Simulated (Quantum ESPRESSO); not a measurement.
Field gradients of RbNO₃ from PBE PAW (JTH datasets; density from pw.x of a modified build of Quantum ESPRESSO, gradients reconstructed from it by a script). The input of pw.x:

```
&CONTROL
  calculation = 'scf'
  prefix = 'x'
  pseudo_dir = './pseudo'
  outdir = './out'
  tprnfor = .true.
/
&SYSTEM
  ibrav = 0
  nat = 10
  ntyp = 3
  ecutwfc = 50
  ecutrho = 200
  occupations = 'fixed'
  nbnd = 36
/
&ELECTRONS
  conv_thr = 1e-11
/
ATOMIC_SPECIES
Rb 85.468 Rb.GGA_PBE-JTH.UPF
N 14.007 N.GGA_PBE-JTH.UPF
O 15.999 O.GGA_PBE-JTH.UPF
CELL_PARAMETERS angstrom
    3.025994981933     1.747059017385     5.740820000000
   -3.025994981933     1.747059017385     5.740820000000
   -0.000000000000    -3.494118034771     5.740820000000
ATOMIC_POSITIONS crystal
Rb     0.000000000000     0.000000000000     0.000000000000
Rb     0.500000000000     0.500000000000     0.500000000000
N      0.750000000000     0.750000000000     0.750000000000
N      0.250000000000     0.250000000000     0.250000000000
O      0.958160000000     0.750000000000     0.541840000000
O      0.041840000000     0.250000000000     0.458160000000
O      0.541840000000     0.958160000000     0.750000000000
O      0.458160000000     0.041840000000     0.250000000000
O      0.750000000000     0.541840000000     0.958160000000
O      0.250000000000     0.458160000000     0.041840000000
K_POINTS automatic
5 5 5 0 0 0
```
The geometry is a computed Materials Project entry, not a measured one. It is RbNO3 in R-3c; whether this form has been observed was not checked. Stability against distortions was not tested.

Vzz is the sum of three terms, each taken along its main axis: the smooth valence density, the ions (nucleus and frozen core) with the augmentation charges of all other spheres, and the all-electron minus smooth density in the atom's own sphere. The split hangs on the datasets.  Cores are frozen. Against all-electron runs on small test molecules, this scheme's |Vzz| missed by −2 to +6 % on O. Rb had no test against all-electron runs.

| site | smooth valence density | ions and other spheres | own sphere | Vzz (a.u.) |
|---|---|---|---|---|
| Rb (atoms 1, 2) | 0.056 | -0.048 | … | … |
| O (atoms 5, 6, 7, 8, 9, 10) | -0.317 | 0.862 | … | … |

Problem. Some entries are withheld; supply them.

Solution. 
- Rb (atoms 1, 2), own sphere: 0.260
- Rb (atoms 1, 2), Vzz (a.u.): 0.268
- O (atoms 5, 6, 7, 8, 9, 10), own sphere: 1.670
- O (atoms 5, 6, 7, 8, 9, 10), Vzz (a.u.): 2.216
